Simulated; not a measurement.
Consider the following.

LaNbN3:
```yaml
crystal:
  lattice:
    - [4.06296, 0.00000, 0.00000]
    - [0.00000, 4.06296, 0.00000]
    - [0.00000, 0.00000, 4.06296]
  atoms:
    - { symbol: La, position: [0.00000, 0.00000, 0.00000] }
    - { symbol: Nb, position: [0.50000, 0.50000, 0.50000] }
    - { symbol: N, position: [0.50000, 0.50000, 0.00000] }
    - { symbol: N, position: [0.50000, 0.00000, 0.50000] }
    - { symbol: N, position: [0.00000, 0.50000, 0.50000] }
```

This is the PBEsol-relaxed structure.

All from PBEsol in a plane-wave PAW code, unless another level is named. Give the Poisson's ratio.

0.30.

And the elastic constants (relaxed ions, GPa)?

C11 = 415, C12 = 106, C44 = 72.5.

Space group Pm-3m (cubic perovskite). The start of the workflow was typed in or built on a structure type; neither database checked (COD, Materials Project) lists it. Its standing as an ambient phase is unchecked. The cell was relaxed with PBEsol under the symmetry of its start. At this level the phase is dynamically unstable (imaginary phonons). The workflow began spin-polarised and lost its moments. As this level gives no gap, shear constants depend on the k-mesh and smearing (Fermi–Dirac, 0.1 eV here). Spin–orbit coupling is left out wherever it is not named.

Potentials: the earlier of the program's two PAW sets. The files were generated under PBE; for other functionals the program regenerates the frozen cores, and for LDA and PBEsol the local potential too.
